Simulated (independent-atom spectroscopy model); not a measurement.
Simulated ion backscattering from a thin film (Rutherford cross sections with L'Ecuyer screening, mean atomic weights, no energy loss or resonances); ideal resolution, and atoms about as light as the ion give no peak. Conditions: 1 MeV ⁴He ions, scattering angle 165°.

Q: Which composition gives this spectrum?

```tsv
energy (keV)	relative intensity
556	5.6
780	14.4
921	100.0
```

In this model the signal per atom, relative to the largest, is 0.0282 for the peak at 556, 0.144 for the peak at 780, 1.00 for the peak at 921.

A. Al₂Cu₂Ir
B. Al₂CuIr₃
C. Al₂CuIr
D. Al₂Cu₃Ir

A: C. Assignments: 556 Al, 780 Cu, 921 Ir. Intensity over signal per atom gives Al 5.6/0.0282 ≈ 200, Cu 14.4/0.144 ≈ 100, Ir 100.0/1.00 ≈ 100, in the ratio 2 : 1 : 1.
